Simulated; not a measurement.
Is this BiBTe3 stable against decomposition?

Computed with an electronic-structure code, DFT PBE, scalar-relativistic, plane waves, PAW. Settings: cutoff 420 eV, Γ-centred meshes spaced at most about 0.3 Å⁻¹, and about 0.25 Å⁻¹ or finer for metals (2π included), Gaussian smearing. No spin polarisation.

Formation energies are uncorrected and refer to the elements' standard structures at the same level.

These are static total energies at zero pressure. No dispersion correction is applied, so the spacing and binding between layers, chains or molecules are poorly described (Bi2Te3 R-3m). Spin–orbit coupling, which can matter for Bi and Te, is left out. The reference form of Te is held partly by dispersion forces, which this level lacks.

The competitors are the elements and 8 reference phases of this chemical system (from databases or known types: BTe, Bi2Te, Bi2Te3, Bi4Te3, Bi8Te9, BiB, BiTe, BiTe3), relaxed at the same level; other known phases may be missing.

The candidate was reached from: random cell.

```yaml
crystal:
  lattice:
    - [3.39665, 0.00000, 0.00000]
    - [0.00000, 3.39665, 0.00000]
    - [0.00000, 0.00000, 13.08956]
  atoms:
    - { symbol: B, position: [0.50000, 0.50000, 0.50000] }
    - { symbol: Bi, position: [0.00000, 0.00000, 0.50000] }
    - { symbol: Te, position: [0.00000, 0.00000, 0.76949] }
    - { symbol: Te, position: [0.00000, 0.00000, 0.23051] }
    - { symbol: Te, position: [0.00000, 0.00000, 0.00000] }
```

Task: Is it stable, and against what?

Result: Not stable. Its formation energy is 0.703 eV/atom. The lowest competing mixture at this composition is this:

```csv
phase,space group,source,share of atoms,ΔE_f (eV/atom)
B,-,element,0.2000,0.000
Te,-,element,0.3000,0.000
Bi2Te3,R-3m (No. 166),COD,0.5000,-0.241
```

The mixture lies at -0.120 eV/atom, and the candidate lies 0.82 eV/atom above it. The candidate matches no cell in the subsets of the Crystallography Open Database and the Materials Project at hand. The margin is far too high for a likely synthesis. It holds Te–Te units of three or more atoms (shortest 3.02 Å).
